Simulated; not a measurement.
CaC₂:
```cif
data_C8Ca4
_chemical_formula_sum 'Ca4 C8'
_space_group_name_H-M_alt 'C2/m'
_space_group_IT_number 12
_space_group_name_Hall '-C 2y'
_cell_length_a 7.16364
_cell_length_b 3.83980
_cell_length_c 7.44999
_cell_angle_alpha 90.000
_cell_angle_beta 106.885
_cell_angle_gamma 90.000
loop_
_atom_site_label
_atom_site_type_symbol
_atom_site_symmetry_multiplicity
_atom_site_Wyckoff_symbol
_atom_site_fract_x
_atom_site_fract_y
_atom_site_fract_z
_atom_site_occupancy
Ca1 Ca 4 i 0.20436 0.00000 0.24712 1
C1 C 4 i 0.07918 0.00000 0.56465 1
C2 C 4 i 0.45306 0.00000 0.05950 1
```
(The calculation used a cell of 6 atoms; values per cell refer to that cell.)

Relaxed at zero pressure with the unnamed program at the PBE level (PAW).

Q: The volume is lowered by 6 % and shape and atoms relax at that volume. What pressure results, and how do the axes share the change?

A: 3.8 GPa; a -1.7 %, b -2.4 %, c -2.0 %; the energy rises by 11 meV/atom.

Q: The gap sampled on the k-mesh is 2.30 eV before. And after?

A: 2.11 eV.

Q: Give the new structure.

A: 
Space group C2/m (No. 12); a = 7.0419 Å, b = 3.7465 Å, c = 7.3037 Å, α = 90.00°, β = 106.94°, γ = 90.00°

```csv
atom,site,symmetry,x,y,z
Ca,4i,m,0.1999,0.0000,0.2463
C,4i,m,0.0807,0.0000,0.5655
C,4i,m,0.4498,0.0000,0.0584
```

The phase is kept; no other phase was compared at this pressure.

The workflow started from a Materials Project entry (that database holds measured and hypothetical structures alike); the Crystallography Open Database copy checked does not list it. COD files the formula under space group No. 2, so this cell is another polymorph or a model. Whether it is the stable phase at ambient conditions was not checked. The cell was relaxed with PBE under the symmetry of its start; whether a distortion lowers the energy is not shown.

Potentials: the later of the program's two PAW sets.
